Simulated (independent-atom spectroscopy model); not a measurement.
**Photoelectron survey of Eu₂NbFeO₆**

Material: Eu₂NbFeO₆, density 7.035 g/cm³ (from a DFT-relaxed cell). Simulated without chemical shifts from Dirac-Slater cross sections, dipole angular factors and TPP-2M paths; analyser transmission is flat. The TPP-2M gap parameter is set to 0, which shortens the paths if the solid is an insulator. Listed are full shells bound by more than 14 eV, with kinetic energy above 150 eV and area above 1 % of the strongest (a doublet is listed only if both partners pass the cuts on binding and kinetic energy, and then whole if its stronger partner passes 1 %); Auger lines and the 2s levels of N, O and F are left out, and shallow levels are bands in real solids.

Input settings:

```yaml
task: "xps"
elements: ["Eu", "Nb", "Fe", "O"]
counts: [2, 1, 1, 6]
density: 7.035   # g/cm^3
photon_energy: 1486.7   # eV
source_analyser_angle: 45   # deg
valence_electrons: 65
tpp_gap_parameter: 0.0   # eV
```

Conditions: photon energy 1486.7 eV, 45° between source and analyser.

Peaks as binding energy (eV) (assignment, relative intensity): 22.0 (Eu 5p, 4.3), 30.8 (Nb 4p3/2, 2.1), 32.0 (Eu 5s, 1.4), 32.6 (Nb 4p1/2, 1.1), 52.7 (Fe 3p, 4.7), 56.4 (Nb 4s, 1.0), 91.3 (Fe 3s, 1.9), 127.7 (Eu 4d5/2, 31.7), 133.0 (Eu 4d3/2, 22.0), 202.3 (Nb 3d5/2, 13.1), 205.0 (Nb 3d3/2, 9.0), 257.0 (Eu 4p3/2, 18.3), 284.0 (Eu 4p1/2, 8.4), 360.0 (Eu 4s, 6.5), 360.6 (Nb 3p3/2, 12.9), 376.1 (Nb 3p1/2, 6.5), 466.6 (Nb 3s, 4.6), 532.0 (O 1s, 33.6), 706.8 (Fe 2p3/2, 18.9), 719.9 (Fe 2p1/2, 9.7), 844.6 (Fe 2s, 6.6), 1127.5 (Eu 3d5/2, 100.0), 1158.6 (Eu 3d3/2, 66.5).

Q: How do the shares of the listed intensity compare with the atomic fractions?

A: Eu: 67.3 % of the intensity, 20.0 % of the atoms; Nb: 13.1 % of the intensity, 10.0 % of the atoms; Fe: 10.9 % of the intensity, 10.0 % of the atoms; O: 8.7 % of the intensity, 60.0 % of the atoms. Subshell cross sections and mean free paths differ from peak to peak.
